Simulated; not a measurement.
Ba$_{2}$Hg: course of a relaxation

Theory: DFT PBEsol, scalar-relativistic, plane waves, PAW. Run with 420 eV cutoff, 8×8×4 k-mesh, Gaussian smearing of 0.10 eV, no spin polarisation.

What was changed: biaxial strain in the a-b plane, c and atoms relaxed: -4.0 %.

Spin–orbit coupling is left out, which can shift energies with elements as heavy as these.

Command:

```bash
dft run input.yaml --threads 1 --pin off --max-ram 2560MiB --backend cpu --events-out ev --progress --plain --runs-dir out
```

Input:

```yaml
crystal:
  lattice:
    - [3.9805259521, 0.0, 0.0]
    - [0.0, 3.9805259521, 0.0]
    - [0.0, 0.0, 15.1728626671]
  atoms:
    - { symbol: Ba, position: [0.0, 0.0, 0.3708022744] }
    - { symbol: Ba, position: [0.5, 0.5, 0.1291977256] }
    - { symbol: Ba, position: [0.5, 0.5, 0.8708022744] }
    - { symbol: Ba, position: [0.0, 0.0, 0.6291977256] }
    - { symbol: Hg, position: [0.0, 0.0, 0.0] }
    - { symbol: Hg, position: [0.5, 0.5, 0.5] }
basis:
  ecutwfc: 420
kpoints:
  mp_grid: { grid: [8, 8, 4] }
hamiltonian:
  xc: pbesol
scf:
  occupations: { method: gaussian, width: 0.1 }
output:
  forces: true
  stress: true
  eigenvalues: true
relax:
  adjacent_minimum: "off"
  f_tol: 0.008
  max_steps: 40
  cell: { stress_tol: 0.015, fix: [a, b, gamma] }
```

F is the free energy. Steps run on the plane waves of an earlier cell, but the last one, and at times one on the way, on a freshly chosen basis, so a repeated geometry can differ a little in energy. The held parts of the cell keep their stress, so P needn't end at zero.

Steps:

| step | F − F(1) (eV) | largest force component (eV/Å) | V (Å³/atom) | P (GPa) |
| --- | --- | --- | --- | --- |
| 1 | 0.0000 | 0.052 | 40.068 | 1.39 |
| 2 | -0.0046 | 0.025 | 40.434 | 1.17 |
| 3 | -0.0053 | 0.012 | 40.598 | 1.02 |
| 4 | -0.0053 | 0.005 | 40.666 | 1.02 |
| 5 | -0.0054 | 0.000 | 40.634 | 1.03 |
| 6 | -0.0056 | 0.000 | 40.634 | 1.03 |

Relaxed structure:

```xyz
6
Lattice="3.9805 0.0000 0.0000 0.0000 3.9805 0.0000 0.0000 0.0000 15.3873" Properties=species:S:1:pos:R:3 pbc="T T T"
Ba    0.0000    0.0000    5.7040
Ba    1.9903    1.9903    1.9897
Ba    1.9903    1.9903   13.3977
Ba    0.0000    0.0000    9.6834
Hg    0.0000    0.0000    0.0000
Hg    1.9903    1.9903    7.6937
```

Symmetry: I4/mmm, No. 139, tetragonal system. The conventional cell has a = 3.981 Å, b = 3.981 Å, c = 15.387 Å, α = 90.00°, β = 90.00°, γ = 90.00°. Ba (site symmetry 4mm) is surrounded by 4 Hg at 3.45 Å. Hg (site symmetry 4/mmm) has 8 Ba at 3.45 Å as nearest neighbours.

The run converged. Time: 3 min on 1 thread of Arm Neoverse V1, on a shared host, peak memory 0.69 GiB.